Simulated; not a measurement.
CdS:
Space group P6₃mc (No. 186); a = 4.1244 Å, b = 4.1244 Å, c = 6.7098 Å, α = 90.00°, β = 90.00°, γ = 120.00°

```
atom  site  symmetry       x       y       z
----  ----  --------  ------  ------  ------
Cd      2b       3m.  0.3333  0.6667  0.0002
S       2b       3m.  0.3333  0.6667  0.3768
```

Relaxed with PBEsol.

Task: Which orbitals make up the states near the band edges at the PBEsol level (PAW)?

Result: Top 1 eV of the valence band: S 3p 89 %, Cd 4d 7 %. Bottom 1 eV of the conduction band: Cd 5s 55 %, S 3s 22 %, S 3p 20 %. Projections are on Löwdin-orthogonalised atomic valence shells; empty p or d shells of many metals are not among them.

Task: Tabulate the density of states.

Result: States/eV per cell of 4 atoms, in 0.25 eV bins, energy from the valence-band maximum.

```
E (eV)  total  Cd 4d  S 3p  Cd 5s
------  -----  -----  ----  -----
-7.85    0.00   0.00  0.00   0.00
-7.60   28.30  26.28  1.90   0.08
-7.35   27.94  27.06  0.67   0.13
-7.10   14.13  13.80  0.11   0.09
-6.85    6.54   5.82  0.11   0.13
-6.60    3.09   2.72  0.03   0.02
-6.35    0.00   0.00  0.00   0.00
-6.10    0.00   0.00  0.00   0.00
-5.85    0.00   0.00  0.00   0.00
-5.60    0.00   0.00  0.00   0.00
-5.35    0.00   0.00  0.00   0.00
-5.10    0.00   0.00  0.00   0.00
-4.85    0.00   0.00  0.00   0.00
-4.60    0.00   0.00  0.00   0.00
-4.35    0.63   0.02  0.42   0.18
-4.10    4.83   0.16  3.08   1.48
-3.85    2.83   0.15  1.77   0.77
-3.60    2.33   0.15  1.44   0.57
-3.35    1.41   0.11  0.87   0.30
-3.10    1.17   0.09  0.76   0.20
-2.85    1.20   0.08  0.89   0.13
-2.60    2.34   0.13  1.92   0.14
-2.35    2.18   0.13  1.78   0.12
-2.10    3.06   0.17  2.60   0.11
-1.85    3.51   0.19  3.04   0.08
-1.60    3.63   0.21  3.16   0.06
-1.35    4.58   0.28  4.02   0.05
-1.10    5.92   0.37  5.26   0.03
-0.85    3.99   0.27  3.54   0.02
-0.60    2.46   0.18  2.18   0.01
-0.35    1.45   0.11  1.30   0.00
-0.10    0.51   0.04  0.46   0.00
0.15     0.00   0.00  0.00   0.00
0.40     0.00   0.00  0.00   0.00
0.65     0.00   0.00  0.00   0.00
0.90     0.00   0.00  0.00   0.00
1.15     0.00   0.00  0.00   0.00
1.40     0.02   0.00  0.00   0.01
1.65     0.05   0.00  0.01   0.03
1.90     0.08   0.00  0.02   0.05
2.15     0.13   0.00  0.03   0.07
2.40     0.20   0.00  0.05   0.11
2.65     0.30   0.00  0.07   0.16
2.90     0.59   0.00  0.14   0.31
3.15     1.11   0.00  0.23   0.54
3.40     2.28   0.00  0.44   1.02
3.65     2.22   0.00  0.45   0.98
3.90     3.02   0.01  0.60   1.19
4.15     2.61   0.01  0.56   1.03
4.40     1.78   0.00  0.40   0.69
4.65     1.38   0.00  0.32   0.51
4.90     0.46   0.00  0.07   0.10
5.15     2.37   0.01  0.29   0.37
5.40     5.07   0.01  0.49   0.54
5.65     3.49   0.01  0.33   0.36
5.90     2.61   0.01  0.21   0.23
```

Space group P6_3mc (wurtzite). The PBEsol relaxation kept the symmetry of its start. Spin–orbit coupling is left out wherever it is not named.

Potentials: the earlier of the program's two PAW sets. The files were generated under PBE; for other functionals the program regenerates the frozen cores, and for LDA and PBEsol the local potential too.
